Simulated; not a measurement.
This cell of hypothetical YSi (rock salt) is off equilibrium:

```xyz
2
Lattice="0.0000 2.8717 2.8717 2.8717 0.0000 2.8717 2.8717 2.8717 0.0000" Properties=species:S:1:pos:R:3 pbc="T T T"
Si     0.0000     0.0000     0.0000
Y      3.4417     2.8717     2.8717
```

Level of theory: PBEsol (plane waves to 420 eV, PAW, scalar-relativistic). k mesh 11×11×11 (Γ-centred), Fermi-Dirac smearing 0.05 eV. The energy includes the smearing's −TS. Compression counts positive. With partly filled bands, energies and forces of such displacements shift with the k mesh and the smearing. YSi is run without spin polarisation. YSi was placed on the rocksalt prototype; in this space group it isn't among the measured cells at hand, so it is a hypothetical phase, unless it forms under other conditions. YSi was relaxed with its symmetry unable to fall.

Q: Predict the force on every atom, in eV/Å.

A: 
```tsv
atom	Fx	Fy	Fz
Si1	5.749	0.000	0.000
Y2	-5.749	0.000	0.000
```

Q: Give the stress tensor in GPa and the pressure.

A: 
```
   29.3      0.0      0.0
    0.0     -2.1      0.0
    0.0      0.0     -2.1
```
The pressure, a third of the trace, is 8.4 GPa.

Q: In it atom 2 sits (0.570, 0.000, 0.000) Å away from its relaxed site. What is its energy relative to the relaxed cell?

A: 1310 meV/cell.

(A displaced cell: forces are minus the slopes of the energy, force constants its curvatures, and phonons follow from these.)
